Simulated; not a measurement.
Monolayer Bi (flat triangular-type, P6/mmm in the vacuum cell, 1 atoms) under equal strain ε along x and y, atoms relaxed, r²SCAN+D4 in a plane-wave PAW code. Strained cells keep size and symmetry, so buckling is not allowed; words on stability below refer to the unstrained layer.

```tsv
ε (%)	tension xx (N/m)
-4	-3.85
-2	-1.76
0	0.00
2	1.29
4	?
```

**Question.** Fit the shown tensions and predict the withheld one.

**Answer.** A parabola gives σ = -0.02 + 75.9ε + (-500)ε² N/m, whose slope estimates C11 + C12. At ε = 0.04 that is 2.22 N/m. The run itself gave 2.18 N/m.

The layer was typed in or built on a layer type; whether it exists free-standing was not checked. It is flat by the symmetry kept. The r²SCAN+D4 relaxation kept the symmetry of its start; whether a distortion lowers the energy is not shown. The pairwise dispersion correction was not fitted to metals. Spin–orbit coupling is left out wherever it is not named.

Potentials: the later of the program's two PAW sets.
